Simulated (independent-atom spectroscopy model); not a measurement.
## Angle-resolved photoemission from 0.97 nm SiO₂ on GaN

Simulated: angle-resolved photoelectron peak ratio of a uniform film on a substrate, with effective attenuation lengths from TPP-2M inelastic mean free paths (nominal band gaps) corrected for elastic scattering by the single-scattering albedo, Dirac-Hartree-Slater cross sections, magic-angle geometry in the dipole approximation. Angles are from the surface normal. Film SiO₂ (2.14 g/cm³) on GaN (6.15 g/cm³), photon energy 5414.7 eV, peaks Si 1s (film) and Ga 2s (substrate).

Attenuation lengths: 8.14 nm for the film peak in the film, 9.20 nm for the substrate peak in the film and 5.36 nm in the substrate.

The ratio is R = R∞·[1 − exp(−d/(L_f cos θ))]/exp(−d/(L_s cos θ)), with L_f and L_s the first two lengths and R∞ = 0.8440 the ratio of the bulk signals, which holds the third.

```csv
emission angle (°),film/substrate ratio
0,0.105
10,0.107
20,0.112
30,0.123
40,0.140
45,0.152
50,0.168
55,0.190
```
